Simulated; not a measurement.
Relaxed-ion elastic tensor of ZrO2 in space group P4_2/nmc (No. 137; Zr on 2a, O on 4d) in GPa (Voigt order), PBEsol (plane waves, PAW); density 6.15 g/cm³, 11.09 Å³ per atom.

```
 371   224  65.3   0.0   0.0   0.0
 224   371  65.3   0.0   0.0   0.0
65.3  65.3   307   0.0   0.0   0.0
 0.0   0.0   0.0  31.6   0.0   0.0
 0.0   0.0   0.0   0.0  31.6   0.0
 0.0   0.0   0.0   0.0   0.0   169
```

**Question.** Is the crystal mechanically stable?

**Answer.** Yes: the smallest eigenvalue of C is 31.6 GPa.

**Question.** Work out the Voigt, Reuss and Hill averages.

**Answer.** K_V = 195, K_R = 184, K_H = 190; G_V = 92.7, G_R = 55.9, G_H = 74.3 GPa.

**Question.** Give Young's modulus, Poisson's ratio, Pugh's ratio and the universal anisotropy index.

**Answer.** E = 9KG/(3K + G) = 197 GPa; ν = 0.33; K/G = 2.55 (ductile by the Pugh limit of 1.75); A_U = 5G_V/G_R + K_V/K_R − 6 = 3.35.

**Question.** Estimate the sound speeds and the Debye temperature.

**Answer.** v_l = √((K + 4G/3)/ρ) = 6850 m/s, v_t = √(G/ρ) = 3470 m/s, mean 3890 m/s; Θ = (h/k)(3n/4πV)^(1/3) v_m = 520 K.

**Question.** Solve the Christoffel equation for the three sound speeds along x, y, z.

**Answer.** Eigenvalues of C_ijkl n_j n_l equal ρv². In km/s, slowest first: x 2.27, 5.23, 7.76; y 2.27, 5.23, 7.76; z 2.27, 2.27, 7.07.

**Question.** How much does each axis shrink under pressure?

**Answer.** Linear compressibilities β_i = Σ_j S_ij (j = 1 to 3): x 1.4, y 1.4, z 2.7 per TPa.

This is a known high-temperature phase of the composition, computed here at zero pressure and temperature. The PBEsol relaxation kept the symmetry of its start; phonons on a q-mesh show no instability. No spin polarisation was allowed.

Potentials: the earlier of the program's two PAW sets. The files were generated under PBE; for other functionals the program regenerates the frozen cores, and for LDA and PBEsol the local potential too.
